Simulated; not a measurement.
Computed with an electronic-structure code (plane waves, PAW, 600 eV cutoff): PBEsol, scalar-relativistic, no spin polarisation, Γ-centred 10×10×10 mesh, 0.05 eV Gaussian smearing. The datasets are the program's generated set soft_2.

A crystal of composition XF2, relaxed at this level of theory, gives this pattern between 10° and 80°.

Cu Kα1 powder pattern (kinematic, no thermal factors).
2θ (°) (relative intensity): 22.58 (40), 26.72 (100), 34.44 (46), 41.57 (34), 42.28 (52), 46.10 (6), 49.49 (17), 55.05 (16), 57.13 (27), 58.79 (12), 64.33 (11), 67.08 (26), 69.95 (8), 71.94 (3), 72.60 (5), 77.15 (6), 78.91 (6)

Problem. Which lattice and cell does the pattern come from?

Solution. Tetragonal, space group I4/mmm (No. 139), a = 3.680 Å, b = 3.680 Å, c = 7.869 Å, α = 90.00°, β = 90.00°, γ = 90.00°. The line positions fix the lattice at most, not the space group, and lines under 1 % of the strongest aren't listed; this is the group of the computed cell.

The calculation on XF2, where X is one element, gave:

```json
{"Band gap": "4.49 eV", "Smallest direct gap": "5.09 eV", "Formation energy from the elements (0 K, uncorrected)": "-3.57 eV/atom"}
```

Sites: X on 2a, F on 4e.

Problem. Which element is X?
A. Fr
B. Ac
C. Ra
D. Th

Solution. C. X is Ra, so the compound is RaF2.

This is a trial structure; measured cells of the compound in the Crystallography Open Database are in space group Fm-3m.

Kohn–Sham gaps of semilocal functionals lie under measured ones, often by a third or more. For elements this heavy, spin–orbit coupling would shift levels and gaps; it isn't included here.

Run time: the PBEsol single point behind this (3 atoms in its input) needed 29 s of wall time on 4 threads (processor not recorded). The program was a development build.
